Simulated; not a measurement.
One crystal and one scan (energy over volume and axial ratio) at two levels, PBE (plane waves to 420 eV, PAW, scalar-relativistic) and r2SCAN (plane waves to 500 eV, PAW, scalar-relativistic), each from its own relaxed cell and on its own mesh. The cell shown is that of PBE.

BeSe (zinc blende)

```
BeSe
1.0
    0.00000     2.58889     2.58889
    2.58889     0.00000     2.58889
    2.58889     2.58889     0.00000
Se Be
1 1
Cartesian
  3.88333   3.88333   3.88333
  0.00000   0.00000   0.00000
```

Grid over V/V₀ and (c/a)/(c/a)₀, subscript 0 meaning the relaxed cell; the conventional c axis lies along z; no internal relaxation.

E stands for the smeared free energy. BeSe was relaxed with its symmetry unable to fall. Percentages come from the unrounded values. Both scans cover V/V₀ from 0.960 to 1.040 and (c/a)/(c/a)₀ from 0.880 to 1.120.

```json
[
 {"quantity": "Lattice constant a (Å)", "PBE": "5.178", "r2SCAN": "5.162", "PBE − r2SCAN": "+0.016 (+0.3 %)"},
 {"quantity": "Shear modulus C′ = (C11 − C12)/2 (fit, atoms clamped) (GPa)", "PBE": "39", "r2SCAN": "41", "PBE − r2SCAN": "-2 (-5 %)"}
]
```

PBE gives the higher value for: lattice constant a. Neither level is exact: the differences show how much the result hangs on the functional.

(A scan under strain: stresses follow from slopes of the energy per volume, elastic moduli from its curvatures.)
